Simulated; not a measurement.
## Vacancy hop by nudged elastic band: BaPbO₃

input.yaml:

```yaml
crystal:
  lattice:
    - [0.041276, 4.286757, 4.31198]
    - [0.041276, -4.286757, 4.31198]
    - [8.56577, 0.0, -8.62396]
  atoms:
    - { symbol: O, position: [0.72991939, 0.28563907, 0.00566201] }
    - { symbol: O, position: [0.27721672, 0.7294697, -0.00010354] }
    - { symbol: Ba, position: [0.25027678, 0.25321851, 0.00115268] }
    - { symbol: Ba, position: [0.74427854, 0.7455353, 0.49817679] }
    - { symbol: Pb, position: [0.50211725, 0.0003586, 0.24891625] }
    - { symbol: Pb, position: [-0.00194451, 0.49903872, 0.24905985] }
    - { symbol: O, position: [0.19422811, 0.18791995, 0.22376383] }
    - { symbol: O, position: [0.8136069, 0.81300092, 0.28167528] }
    - { symbol: O, position: [0.28394775, 0.71496452, 0.25162043] }
    - { symbol: O, position: [0.72254475, 0.28557694, 0.25229296] }
    - { symbol: O, position: [0.72139293, 0.28523403, 0.49988453] }
    - { symbol: O, position: [0.27021883, 0.72253266, 0.49823552] }
    - { symbol: Ba, position: [0.25003947, 0.25230995, 0.50193889] }
    - { symbol: Pb, position: [0.49862363, -0.00187384, 0.75342813] }
    - { symbol: Pb, position: [-0.00181994, 0.49968283, 0.74791297] }
    - { symbol: O, position: [0.1963444, 0.19802996, 0.72860595] }
    - { symbol: O, position: [0.81472917, 0.80636694, 0.7799051] }
    - { symbol: O, position: [0.28729542, 0.72017793, 0.75284133] }
    - { symbol: O, position: [0.71638402, 0.28683123, 0.7528731] }
kpoints:
  mp_grid: { grid: [3, 3, 2] }
magnetization:
  spin_polarized: false
scf:
  occupations: { method: fermi_dirac, width: 0.1 }
hamiltonian:
  pseudopotentials: { kind: paw }
  xc: pbe
basis:
  ecutwfc: 420
neb:
  images: 3
  relax_end_points: true
  climbing: true
  f_tol: 0.05
  max_iterations: 40
  order_check: false
  final_atoms:
    - { symbol: O, position: [0.72991939, 0.28563907, 0.00566201] }
    - { symbol: O, position: [0.27721672, 0.7294697, -0.00010354] }
    - { symbol: Ba, position: [0.25027678, 0.25321851, 0.00115268] }
    - { symbol: Ba, position: [0.74427854, 0.7455353, 0.49817679] }
    - { symbol: Pb, position: [0.50211725, 0.0003586, 0.24891625] }
    - { symbol: Pb, position: [-0.00194451, 0.49903872, 0.24905985] }
    - { symbol: O, position: [0.19422811, 0.18791995, 0.22376383] }
    - { symbol: O, position: [0.8136069, 0.81300092, 0.28167528] }
    - { symbol: O, position: [0.28394775, 0.71496452, 0.25162043] }
    - { symbol: O, position: [0.72254475, 0.28557694, 0.25229296] }
    - { symbol: O, position: [0.72139293, 0.28523403, 0.49988453] }
    - { symbol: O, position: [0.27021883, 0.72253266, 0.49823552] }
    - { symbol: Ba, position: [0.74933594, 0.74564252, 0.99799231] }
    - { symbol: Pb, position: [0.49862363, -0.00187384, 0.75342813] }
    - { symbol: Pb, position: [-0.00181994, 0.49968283, 0.74791297] }
    - { symbol: O, position: [0.1963444, 0.19802996, 0.72860595] }
    - { symbol: O, position: [0.81472917, 0.80636694, 0.7799051] }
    - { symbol: O, position: [0.28729542, 0.72017793, 0.75284133] }
    - { symbol: O, position: [0.71638402, 0.28683123, 0.7528731] }
```

Run with:

```bash
dft run input.yaml --threads 4 --pin off --max-ram 8192MiB --backend cpu --events-out ev --progress --plain --runs-dir out
```

Origin of the cell: a database entry, scaled a little.

The cell is 1×1×2 cells of BaPbO3 with one Ba taken out; atom 13 (Ba) hops into the empty site, 4.29 Å away before the end points are relaxed. All atoms were shaken by about 0.02 Å first.

Output (shortened):

```
Warning: neb: disabling space-group detection — the band's intermediate images generally break the endpoint symmetry, so no spatial operation reduces the k-mesh or symmetrises the density, ex […]
Pseudopotentials: kind: paw
Pseudopotential: O, paw, valence charge 6, recommended cutoff 420 eV (normal), O.paw
Pseudopotential: Ba, paw, valence charge 10, recommended cutoff 420 eV (normal), Ba.paw
Pseudopotential: Pb, paw, valence charge 14, recommended cutoff 420 eV (normal), Pb.paw
Functional definition: PBE
  exchange = pbe_x(kappa = kappa, mu = beta*pi^2/3)
  correlation = pbe_c(beta = beta)
parallel-image band execution: 3 concurrent image workers
NEB image 0
Crystal: 19 atoms, lattice volume = 319.718 Å³
Basis set: ecut = 420 eV, 6253 PW (Γ), exchange–correlation on 90×90×180 points (8 copies of the dense FFT grid, shifted against one another)
[… 9 lines left out …]
Initial density: superposition of atomic densities (neutral atoms: chi_scale 0, normalization atom), corrected by the library's trained network
Functional: x = pbe(κ = 0.804, μ = 0.219515), c = pbe(β = 0.066725)
SCF iter   1: F=—  HF=-72277.948952 eV  Δρ=7.85e-3  dr2=2.06e-1  defer=89
SCF iter   2: F=—  HF=-72277.923888 eV  Δρ=3.11e-3  dr2=4.62e-2  defer=101
SCF iter   3: F=—  HF=-72277.923778 eV  Δρ=1.41e-3  dr2=9.88e-3  defer=101
[… 3 lines left out …]
SCF iter   7: F=—  HF=-72277.923924 eV  Δρ=2.09e-5  dr2=2.18e-6  defer=98
SCF iter   8: F=—  HF=-72277.923924 eV  Δρ=6.98e-6  dr2=2.50e-7  defer=93
SCF iter   9: F=-72277.923923 eV  HF=-72277.923924 eV  Δρ=2.45e-6  dr2=2.74e-8
NEB iter   1: max|band force component| = 3.976e0 eV/Å  barrier→ = 5.8373 eV  barrier← = 5.8373 eV  Δτ_max = 0.1993 Å  (51 SCF iters)
NEB iter   2: max|band force component| = 1.483e0 eV/Å  barrier→ = 4.8053 eV  barrier← = 4.8053 eV  Δτ_max = 0.1691 Å  (37 SCF iters)
NEB iter   3: max|band force component| = 1.009e0 eV/Å  barrier→ = 4.2686 eV  barrier← = 4.2686 eV  Δτ_max = 0.1833 Å  (36 SCF iters)
NEB iter   4: max|band force component| = 3.522e-1 eV/Å  barrier→ = 3.9816 eV  barrier← = 3.9815 eV  CI = image 2  Δτ_max = 0.0564 Å  (29 SCF iters)
NEB iter   5: max|band force component| = 1.664e-1 eV/Å  barrier→ = 3.9496 eV  barrier← = 3.9496 eV  CI = image 2  Δτ_max = 0.0781 Å  (25 SCF iters)
NEB iter   6: max|band force component| = 1.911e-1 eV/Å  barrier→ = 3.9348 eV  barrier← = 3.9348 eV  CI = image 2  Δτ_max = 0.0304 Å  (24 SCF iters)
NEB iter   7: max|band force component| = 6.786e-2 eV/Å  barrier→ = 3.9325 eV  barrier← = 3.9325 eV  CI = image 2  Δτ_max = 0.0156 Å  (24 SCF iters)
NEB iter   8: max|band force component| = 8.879e-2 eV/Å  barrier→ = 3.9323 eV  barrier← = 3.9322 eV  CI = image 2  Δτ_max = 0.0074 Å  (23 SCF iters)
NEB iter   9: max|band force component| = 6.988e-3 eV/Å  barrier→ = 3.9317 eV  barrier← = 3.9317 eV  CI = image 2  Δτ_max = 0.0000 Å  (20 SCF iters)
--- NEB band (5 images, 9 band iterations, 269 SCF iterations, 78 more in tests of the images' electronic states and relaxations of end points) ---
  forward barrier  = 3.931673 eV
  backward barrier = 3.931652 eV
  lagrangian_above_aufbau_ev (what the smearing adds, to first order; not taken off the barriers): saddle image -0.304962 eV, end points -0.305627 and -0.305595 eV
  climbing image's point = of an order that was not read
  energies are F+E_penalty+E_count in eV, relative to image 0
  image     s (Å)  Δ vs image 0  max|band force component| (eV/Å)
      0    0.0000      0.000000                                 —
      1    1.2572      1.191532                          6.681e-3
  *   2    2.5144      3.931673                          3.798e-3
      3    3.7733      1.187284                          6.988e-3
      4    5.0322      0.000020                                 —
```

The converged band:

```tsv
image	path over all atoms (Å)	ΔF (eV)	Ba x	y	z (Å)
0	0.00	0.000	4.33	0.00	-2.13
1	1.26	1.192	5.25	0.00	-2.07
2	2.51	3.932	6.48	0.00	-2.16
3	3.77	1.187	7.70	0.00	-2.24
4	5.03	0.000	8.63	0.00	-2.18
```

Highest image (2), forces in eV/Å:

```xyz
19
Lattice="0.041 4.287 4.312 0.041 -4.287 4.312 8.566 0.000 -8.624" Properties=species:S:1:pos:R:3:forces:R:3 pbc="T T T" image=2
O    -0.008    1.639    4.467   -0.003    0.003    0.002
O    -0.008   -1.644    4.467   -0.004   -0.003    0.002
Ba    0.069   -0.003    2.230   -0.004    0.000   -0.003
Ba    4.320   -0.003    2.081    0.003    0.000    0.003
Pb    2.174    2.141    0.000    0.000    0.000    0.000
Pb    2.174   -2.146    0.000    0.000    0.000    0.000
O     1.704   -0.003    0.035    0.001    0.000    0.002
O     2.685   -0.003    4.276   -0.001    0.000   -0.002
O     2.195   -1.777    2.155    0.000   -0.001    0.000
O     2.194    1.772    2.156    0.000    0.001    0.000
O     4.397    1.639   -0.156    0.003    0.003   -0.002
O     4.397   -1.644   -0.156    0.004   -0.003   -0.002
Ba    6.477   -0.003   -2.156    0.000    0.001   -0.002
Pb    6.457    2.141   -4.312    0.000   -0.002    0.002
Pb    6.457   -2.146   -4.312    0.000    0.001    0.000
O     5.944   -0.003   -4.498    0.002    0.000   -0.003
O     7.011   -0.003    0.185   -0.003    0.000    0.003
O     6.478   -2.483   -2.156    0.000    0.004    0.000
O     6.477    2.478   -2.156    0.000   -0.004    0.000
```

Barrier of this path: 3.93 eV forwards, 3.93 eV backwards, after 9 band iterations.

Caveats: no spin, though holes on the anions or broken bonds may carry moments; no spin-orbit coupling, though heavy elements are present; the k mesh is coarse if the cell is a metal; a small cell with a neutral vacancy and no spin, whose shape can make like sites unlike; the cell is held at a rescaled volume, and strain moves barriers; the hop was drawn among near neighbours and need not be the easiest path; few images and a loose tolerance, and neither the top nor the ends were tested for their order.

The run took 3.3 min on 4 threads of Intel(R) Xeon(R) 6975P-C (Granite Rapids), with other jobs on the host, peak memory 2 GiB, from the program's own first density.
